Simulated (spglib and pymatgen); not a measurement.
# Sr(ZnAs)$_{2}$: a form to analyse

```cif
data_As2SrZn2
_chemical_formula_sum 'Sr1 Zn2 As2'
_space_group_name_H-M_alt 'P-3m1'
_space_group_IT_number 164
_space_group_name_Hall '-P 3 2"'
_cell_length_a 4.21588
_cell_length_b 4.21588
_cell_length_c 7.27099
_cell_angle_alpha 90.000
_cell_angle_beta 90.000
_cell_angle_gamma 120.000
loop_
_atom_site_label
_atom_site_type_symbol
_atom_site_symmetry_multiplicity
_atom_site_Wyckoff_symbol
_atom_site_fract_x
_atom_site_fract_y
_atom_site_fract_z
_atom_site_occupancy
Sr1 Sr 1 a 0.00000 0.00000 0.00000 1
Zn1 Zn 2 d 0.66667 0.33333 0.37132 1
As1 As 2 d 0.33333 0.66667 0.27210 1
```

**Question.** Compute the powder pattern for neutron radiation (λ = 1.5401 Å).

**Answer.** Simulated powder pattern, neutron, λ = 1.5401 Å (kinematic, ideal powder, no thermal factors, coherent scattering alone; the 30 strongest lines at most, above 1 %, up to 2θ = 90°):

| 2θ (°) | d (Å) | I/Imax (%) | hkl |
|---|---|---|---|
| 12.16 | 7.271 | 2.6 | (0001) |
| 24.35 | 3.651 | 7.9 | (1 0 -1 0) |
| 24.46 | 3.635 | 3.6 | (0002) |
| 27.30 | 3.263 | 73 | (0 1 -1 1)+(1 0 -1 1) |
| 34.78 | 2.576 | 67 | (0 1 -1 2)+(1 0 -1 2) |
| 37.05 | 2.424 | 19 | (0003) |
| 42.85 | 2.108 | 100 | (1 1 -2 0) |
| 44.71 | 2.025 | 1.3 | (1 1 -2 1) |
| 44.84 | 2.019 | 53 | (1 0 -1 3)+(0 1 -1 3) |
| 49.90 | 1.826 | 2.1 | (2 0 -2 0) |
| 49.96 | 1.824 | 5.9 | (1 1 -2 2) |
| 50.13 | 1.818 | 1.2 | (0004) |
| 51.56 | 1.771 | 23 | (2 0 -2 1)+(0 2 -2 1) |
| 56.33 | 1.631 | 29 | (2 0 -2 2)+(0 2 -2 2) |
| 56.49 | 1.627 | 9.6 | (0 1 -1 4)+(1 0 -1 4) |
| 57.91 | 1.591 | 53 | (1 1 -2 3) |
| 63.75 | 1.458 | 30 | (0 2 -2 3)+(2 0 -2 3) |
| 67.84 | 1.380 | 2.7 | (2 1 -3 0) |
| 68.03 | 1.377 | 4.6 | (1 1 -2 4) |
| 69.22 | 1.356 | 30 | (1 2 -3 1)+(2 1 -3 1) |
| 69.50 | 1.351 | 31 | (0 1 -1 5)+(1 0 -1 5) |
| 73.29 | 1.290 | 40 | (1 2 -3 2)+(2 1 -3 2) |
| 73.43 | 1.288 | 6.6 | (2 0 -2 4)+(0 2 -2 4) |
| 78.50 | 1.217 | 40 | (3 0 -3 0) |
| 79.90 | 1.199 | 45 | (2 1 -3 3)+(1 2 -3 3) |
| 80.08 | 1.197 | 2.5 | (1 1 -2 5) |
| 83.71 | 1.154 | 2.9 | (3 0 -3 2)+(0 3 -3 2) |
| 84.06 | 1.150 | 33 | (1 0 -1 6)+(0 1 -1 6) |
| 85.22 | 1.137 | 24 | (2 0 -2 5)+(0 2 -2 5) |
| 88.95 | 1.099 | 11 | (1 2 -3 4)+(2 1 -3 4) |

Coordinates from mp-7770 of the Materials Project (computed, not measured). By spglib and pymatgen, symprec 0.01 Å.
